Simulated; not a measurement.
Polymorphs of Bi, each relaxed with DFT-PBEsol with PAW potentials:

A: A7 (α-As type) (R-3m)
a = 4.5253 Å, b = 4.5253 Å, c = 11.6509 Å, α = 90.00°, β = 90.00°, γ = 120.00°

```csv
atom,site,symmetry,x,y,z
Bi,6c,3m,0.0000,0.0000,0.2367
```

B: fcc (Cu type) (Fm-3m)
a = b = c = 4.9467 Å, α = β = γ = 90.00°

```tsv
atom	site	symmetry	x	y	z
Bi	4a	m-3m	0.0000	0.0000	0.0000
```

Q: Order them by energy per atom at 0 K (lowest first) at the level PBEsol.

A: A (+0 meV/atom), B (+147 meV/atom)

Typed or built starts, not in the databases checked: B. Not the usual ambient phase: B. Unstable at this level: B. All cells were relaxed under the symmetry of their starts (and spin orders); stability against distortions was not tested throughout. Spin–orbit coupling is left out wherever it is not named.

Energies hold the estimated change up to a 700 eV cutoff; steps of a few meV lie near the error of the meshes.

Potentials: the earlier of the program's two PAW sets. The files were generated under PBE; for other functionals the program regenerates the frozen cores, and for LDA and PBEsol the local potential too.
